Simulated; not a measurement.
B started on a Zn site and B started on a Zn site, 5.36 Å apart on the ideal sites in zincblende ZnS, 64 atoms, charge 0

All numbers below come from an electronic-structure code, DFT, PBEsol, PAW, plane waves.

Command:

```sh
dft run in.yaml --threads 4 --pin off --max-ram 42750MiB --runs-dir r --events-out ev --progress --plain --backend cuda --devices 0, --max-vram 37GiB
```

The input less its lattice and atoms:

```yaml
crystal:
  symmetry: { detect: false }
kpoints:
  mp_grid: { grid: [1, 1, 1], shift: [0.25, 0.25, 0.25] }
hamiltonian:
  xc: pbesol
scf:
  occupations: { method: fermi_dirac, width: 0.01 }
relax:
  f_tol: 0.03
  max_steps: 80
  escape_saddle: false
  adjacent_minimum: "off"
output:
  forces: true
  eigenvalues: true
  populations: true
  write_density: true
  write_potential: true
  elf: true
  volumetric_format: npy
```

Start:

```
Zn B S
1.0
    10.71254    0.00000    0.00000
     0.00000   10.71254    0.00000
     0.00000    0.00000   10.71254
Zn B S
30 2 32
Direct
  0.00212 0.00068 0.99909
  0.00206 0.99760 0.49943
  0.99516 0.49693 0.99924
  0.49980 0.99947 0.00061
  0.50030 0.00169 0.50160
  0.49968 0.50044 0.99984
  0.25010 0.25024 0.99640
  0.25139 0.24987 0.50072
  0.25085 0.75304 0.99814
  0.25007 0.75164 0.49823
  0.74919 0.25094 0.99732
  0.75084 0.24759 0.50149
  0.75478 0.75092 0.99617
  0.74722 0.74838 0.50058
  0.25071 0.99974 0.24835
  0.24844 0.00139 0.75116
  0.24941 0.50299 0.24972
  0.25027 0.49992 0.74842
  0.74932 0.00449 0.24938
  0.75049 0.99931 0.75033
  0.75192 0.50138 0.24998
  0.74959 0.50410 0.74866
  0.00032 0.25087 0.25016
  0.00032 0.25080 0.75145
  0.99654 0.74979 0.25142
  0.00193 0.74740 0.75082
  0.50076 0.24741 0.25038
  0.50153 0.24900 0.75142
  0.49639 0.75166 0.24519
  0.49817 0.75062 0.74750
  0.00132 0.49647 0.49659
  0.50203 0.49921 0.49970
  0.12472 0.12159 0.12717
  0.12313 0.12530 0.62279
  0.12414 0.62450 0.12215
  0.12102 0.62449 0.62216
  0.62588 0.12493 0.12668
  0.62964 0.12349 0.62191
  0.62374 0.62661 0.12236
  0.62280 0.62365 0.62561
  0.37462 0.37514 0.12125
  0.37763 0.37312 0.62687
  0.37272 0.87455 0.12682
  0.37238 0.87442 0.62477
  0.87500 0.37195 0.12504
  0.87684 0.37340 0.62742
  0.87899 0.87367 0.12164
  0.87426 0.87494 0.62425
  0.37126 0.12728 0.37479
  0.37557 0.12677 0.87616
  0.37273 0.62495 0.37679
  0.37621 0.62351 0.87710
  0.87416 0.12437 0.37514
  0.87331 0.12596 0.87339
  0.87488 0.62495 0.37192
  0.87453 0.62200 0.87197
  0.12108 0.37916 0.37256
  0.12285 0.37169 0.87399
  0.12717 0.87095 0.37474
  0.12480 0.87414 0.87561
  0.62597 0.36965 0.37472
  0.62585 0.37319 0.87542
  0.62550 0.87313 0.37252
  0.62401 0.87877 0.87492
```

Steps:

```csv
step,energy less the first (eV),largest force component (eV/Å)
start,0.000,1.157
1,-1.314,0.854
2,-2.493,0.494
3,-2.624,0.154
4,-2.641,0.051
5,-2.643,0.029
```

A structure on the way, about -2.62 eV from the start:

```
Zn B S
1.0
    10.71254    0.00000    0.00000
     0.00000   10.71254    0.00000
     0.00000    0.00000   10.71254
Zn B S
30 2 32
Cartesian
  10.7026 10.7013 10.6972
  10.7018 10.7045 5.3406
  10.7031 5.3433 10.6985
  5.3449 10.6961 10.6937
  5.3504 10.7105 5.3468
  5.3493 5.3495 10.7087
  2.6891 2.6795 0.0023
  2.6899 2.7600 5.3693
  2.6660 8.0351 10.7100
  2.6899 7.9713 5.3111
  8.0444 2.6760 10.7109
  8.0478 2.7592 5.3540
  8.0265 8.0348 10.7085
  8.0436 7.9720 5.3150
  2.6850 0.0071 2.6719
  2.6681 10.7113 8.0359
  2.6825 5.3717 2.7554
  2.6836 5.3206 7.9553
  8.0427 0.0060 2.6729
  8.0279 10.7086 8.0348
  8.0546 5.3593 2.7529
  8.0424 5.3142 7.9550
  10.6816 2.7174 2.7140
  0.0329 2.7230 7.9989
  0.0340 8.0050 2.7122
  10.6472 7.9770 7.9723
  5.3286 2.7201 2.7164
  5.3825 2.7094 8.0157
  5.3884 8.0101 2.7094
  5.2789 7.9901 7.9920
  0.0185 5.3529 5.3554
  5.3708 5.3572 5.3577
  1.3209 1.3670 1.3609
  1.3563 1.3615 6.6679
  1.3529 6.6690 1.3570
  1.1688 6.4953 6.4842
  6.6757 1.3638 1.3590
  6.7178 1.3693 6.6704
  6.7197 6.6697 1.3665
  6.5122 6.4985 6.4913
  3.9872 4.0403 1.3776
  4.2240 4.2092 6.5022
  4.0224 9.3377 1.3603
  3.9699 9.3414 6.6670
  9.3495 4.0350 1.3672
  9.5726 4.2097 6.4981
  9.3802 9.3344 1.3612
  9.3260 9.3393 6.6655
  3.9884 1.3795 4.0355
  4.0208 1.3609 9.3392
  4.2197 6.5027 4.2083
  3.9649 6.6655 9.3374
  9.3460 1.3732 4.0317
  9.3820 1.3675 9.3289
  9.5756 6.5013 4.2088
  9.3244 6.6671 9.3307
  1.1550 4.2094 4.2090
  1.3723 4.0309 9.3469
  1.3685 9.3548 4.0252
  1.3067 9.3113 9.3097
  6.5101 4.2172 4.2109
  6.7273 4.0301 9.3478
  6.7261 9.3543 4.0275
  6.6677 9.3145 9.3131
```

End:

```xyz
64
Lattice="10.7125 0.0000 0.0000 0.0000 10.7125 0.0000 0.0000 0.0000 10.7125" Properties=species:S:1:pos:R:3 pbc="T T T"
Zn   10.7017   10.7034   10.6999
Zn   10.7068   10.7047    5.3439
Zn   10.7061    5.3463   10.7015
Zn    5.3447   10.7014   10.6989
Zn    5.3523   10.7074    5.3457
Zn    5.3518    5.3485   10.7043
Zn    2.6843    2.6771    0.0011
Zn    2.6818    2.7676    5.3530
Zn    2.6714    8.0369   10.7092
Zn    2.6953    7.9508    5.3190
Zn    8.0398    2.6756    0.0003
Zn    8.0361    2.7678    5.3480
Zn    8.0296    8.0362   10.7094
Zn    8.0484    7.9501    5.3228
Zn    2.6833    0.0056    2.6720
Zn    2.6707    0.0010    8.0330
Zn    2.6802    5.3572    2.7649
Zn    2.6922    5.3258    7.9444
Zn    8.0398    0.0057    2.6720
Zn    8.0295    0.0005    8.0326
Zn    8.0382    5.3530    2.7654
Zn    8.0479    5.3278    7.9445
Zn   10.6873    2.7187    2.7155
Zn    0.0210    2.7219    7.9998
Zn    0.0204    8.0033    2.7179
Zn   10.6702    7.9883    7.9857
Zn    5.3318    2.7192    2.7156
Zn    5.3751    2.7212    8.0012
Zn    5.3750    8.0033    2.7175
Zn    5.3109    7.9919    7.9892
B     0.0056    5.3520    5.3489
B     5.3616    5.3518    5.3489
S     1.3209    1.3653    1.3608
S     1.3570    1.3673    6.6693
S     1.3568    6.6731    1.3631
S     1.1549    6.4949    6.4900
S     6.6765    1.3645    1.3602
S     6.7148    1.3686    6.6706
S     6.7154    6.6737    1.3650
S     6.5105    6.4960    6.4918
S     3.9892    4.0349    1.3705
S     4.2122    4.2054    6.4991
S     4.0217    9.3393    1.3626
S     3.9777    9.3367    6.6702
S     9.3461    4.0336    1.3698
S     9.5698    4.2056    6.4991
S     9.3789    9.3396    1.3625
S     9.3342    9.3346    6.6699
S     3.9898    1.3732    4.0310
S     4.0220    1.3656    9.3361
S     4.2126    6.5021    4.2017
S     3.9774    6.6727    9.3329
S     9.3467    1.3728    4.0308
S     9.3794    1.3661    9.3356
S     9.5700    6.5029    4.2025
S     9.3340    6.6729    9.3313
S     1.1530    4.2106    4.2075
S     1.3715    4.0313    9.3414
S     1.3709    9.3455    4.0269
S     1.3173    9.3266    9.3228
S     6.5092    4.2097    4.2059
S     6.7274    4.0316    9.3415
S     6.7270    9.3454    4.0272
S     6.6755    9.3267    9.3231
```

The calculation finished and met its thresholds.

Time: 10 s of wall time on one NVIDIA H100 with 4 processor threads, on a host shared with other runs; peak host memory 1.5 GiB.

**Question.** How much energy did the relaxation gain, and which atom moved most?

**Answer.** 2.64 eV in 5 steps, from a start with small random displacements; atom 61 (S) moved 0.37 Å, the median atom 0.06 Å (drift of the whole cell removed).

The run had no spin, and a state with a moment may lie lower. The one k point has no symmetry partners, which can distort the end along one axis.
